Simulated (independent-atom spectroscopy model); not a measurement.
**TbPb₃: electron backscattering and penetration**

Material: TbPb₃, density 11.647 g/cm³ (from a cell in the Crystallography Open Database). Monte Carlo simulation with 6000 electron tracks, free-atom Dirac elastic cross sections and the Joy-Luo stopping power; no straggling, secondaries or channelling.

Beam tilt 0° from the normal.

| beam (keV) | backscatter coefficient | mean exit energy / beam energy | depth holding 99 % of tracks (nm) | median deposition depth (nm) | radius holding 90 % of exits (nm) |
| --- | --- | --- | --- | --- | --- |
| 3 | 0.45 | 0.74 | 61 | 16 | 26 |
| 5 | 0.45 | 0.75 | 120 | 32 | 54 |
| 50 | 0.50 | 0.78 | 3600 | 1000 | 1800 |

Run: 1.9 s of CPU time on 1 thread of Intel(R) Xeon(R) Processor @ 2.60GHz (shared host), peak memory 0.87 GiB.
